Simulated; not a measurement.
Single point with PBEsol, no spin polarisation. Cutoff 420 eV, PAW datasets, 5×5×5 Γ-centred k mesh, cold filling (width 0.0377 eV).

Computed maps in the lattice plane spanned by b (left to right, 6.16 Å, 19 points from zero) and c (bottom to top, 6.16 Å, 19 points from zero), 60° apart, at height 0.760 along a. The fields are smooth PAW ones with compensation charges, not the true ones near nuclei.

Valence density. Digits on a logarithmic scale: 0 up to 0.03 e/Å³, each further digit a factor of 1.6, 9 from 1.3 e/Å³ up:
```
3456542112456653212
3578864213578886421
2589997422589999742
2489999632579999963
2369999842369989985
3237999852247999986
3113688752125799986
3101245532002467875
3100012210001235554
2222100000022222232
2455430000135543211
3578863100257886421
3589997300258999742
3589999630148999964
4469999841026999985
4457999852013799986
4445688752001368875
4444455542111234554
3444433322333322233
```

The cell is Rb2SnF6. Which atoms lie within 0.2 Å of this plane, and where (fractions of b and c)?

F at (0.24, 0.24), F at (0.24, 0.76), F at (0.76, 0.24), Rb at (0.75, 0.75). The whole cell:
```
CELL_PARAMETERS angstrom
0.00000 4.35274 4.35274
4.35274 0.00000 4.35274
4.35274 4.35274 0.00000
ATOMIC_POSITIONS crystal
Sn 0.00000 0.00000 0.00000
F 0.76010 0.23990 0.23990
F 0.23990 0.76010 0.23990
F 0.23990 0.76010 0.76010
F 0.76010 0.23990 0.76010
F 0.23990 0.23990 0.76010
F 0.76010 0.76010 0.23990
Rb 0.25000 0.25000 0.25000
Rb 0.75000 0.75000 0.75000
```

Origin: a known structure type with other elements, at an estimated volume, so it need not be a known compound. Caveats: atoms or cell far from equilibrium.

The run behind this (9 atoms in its input) took 72 s (wall time) on one thread (processor not recorded). The program was a development build.
